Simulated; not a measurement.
AlN (rock salt, space group No. 225), a = b = c = 4.071 Å, α = β = γ = 90.00°; the cell used has 2 atoms.

This is the PBE-relaxed structure.

### Question
All from plane-wave PAW PBE, unless another level is named. Give the hole effective mass, band 1 of 3 at the edge.

### Answer
0.93 along [100], 6.5 along [110], 2.2 along [111] (mₑ).

### Question
Next, the formation energy from the elements (no fitted shifts)?

### Answer
-1.19 eV/atom.

### Question
Give the conduction-band minimum.

### Answer
at X (3 equivalent valleys).

Space group Fm-3m (rock salt). This is a known high-pressure phase of the composition, computed here at zero pressure and temperature. The PBE relaxation kept the symmetry of its start; phonons on a q-mesh show no instability. The volume moved by -32 % from the start of the relaxation. The references are the lowest solids computed at this level, not always the standard phases (solids in place of the gases).

Potentials: the later of the program's two PAW sets.

Edges and masses are those of Kohn–Sham bands, whose gap is no quasiparticle gap.
